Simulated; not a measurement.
Starting cell, TaC (rock salt):

```xyz
4
Lattice="0.0000 4.4759 4.4759 2.2379 0.0000 2.2379 2.2379 2.2379 0.0000" Properties=species:S:1:pos:R:3 pbc="T T T"
C      0.0000     0.0000     0.0000
C      2.2379     4.4759     2.2379
Ta     2.2379     2.2379     2.2379
Ta     2.2379     4.4759     4.4759
```

A phonon eigenvector at L = (0.5, 0.0, 0.0) is frozen into this cell: atom i moves by Q times the vector below, so Q is the largest atomic displacement, in Å. The cell is held. (q is in reciprocal vectors of the primitive cell; the cell shown is doubled to hold the pattern.)

```tsv
atom	x	y	z
Ta3	0.577	-0.577	-0.577
Ta4	-0.577	0.577	0.577
```

Atoms not listed stay in place.

These are PBE (plane waves to 420 eV, PAW, scalar-relativistic) values and carry that method's errors. k mesh 9×18×18 (Γ-centred), Fermi-Dirac smearing 0.05 eV. E stands for the smeared free energy. With partly filled bands, energies and forces of such displacements shift with the k mesh and the smearing. Spin-orbit coupling is left out, though Ta is heavy. TaC is run without spin polarisation. TaC was relaxed with its symmetry unable to fall. The PAW data are the program's earlier set. ΔE is measured from the undisplaced structure.

Successive frames, forces in eV/Å:

| frame | ΔE (eV/cell) | F on C1 | F on C2 | F on Ta3 | F on Ta4 |
|---|---|---|---|---|---|
| Q = 0.000 Å | 0.000 | (0.000, 0.000, 0.000) | (0.000, 0.000, 0.000) | (0.000, 0.000, 0.000) | (0.000, 0.000, 0.000) |
| Q = -0.047 Å | 0.023 | (0.000, 0.000, 0.000) | (0.000, 0.000, 0.000) | (0.343, -0.343, -0.343) | (-0.343, 0.343, 0.343) |
| Q = -0.093 Å | 0.134 | (0.000, 0.000, 0.000) | (0.000, 0.000, 0.000) | (1.074, -1.074, -1.074) | (-1.074, 1.074, 1.074) |

Problem. What are the energy and the forces in the next frame, Q = -0.140 Å?

Solution. ΔE (eV/cell) = 0.379.

| atom | Fx | Fy | Fz |
|---|---|---|---|
| C1 | 0.000 | 0.000 | 0.000 |
| C2 | 0.000 | 0.000 | 0.000 |
| Ta3 | 1.981 | -1.981 | -1.981 |
| Ta4 | -1.981 | 1.981 | 1.981 |

(A displaced cell: forces are minus the slopes of the energy, force constants its curvatures, and phonons follow from these.)
